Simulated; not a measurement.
Question: Each is relaxed and computed with plane-wave PAW r²SCAN. Which is the only metal?
A. SrCl2, fluorite
B. AlN, zinc blende
C. BaAlGeH, P3m1 (Ba on 1b, Al on 1a, Ge on 1c, H on 1a)
D. SrAlGe, P-6m2 (Sr on 1a, Al on 1f, Ge on 1d)

Answer: D, SrAlGe, P-6m2 (Sr on 1a, Al on 1f, Ge on 1d). SrAlGe: metal; BaAlGeH: gap 1.02 eV (indirect); AlN: gap 3.94 eV (indirect); SrCl2: gap 5.94 eV (indirect). Standing as an ambient phase not checked: SrAlGe, P-6m2 (Sr on 1a, Al on 1f, Ge on 1d); BaAlGeH, P3m1 (Ba on 1b, Al on 1a, Ge on 1c, H on 1a). Perhaps ordered models of mixed-site phases: SrAlGe, P-6m2 (Sr on 1a, Al on 1f, Ge on 1d). All cells were relaxed under the symmetry of their starts (and spin orders); stability against distortions was not tested throughout. Spin–orbit coupling is left out wherever it is not named.

Potentials: the later of the program's two PAW sets.
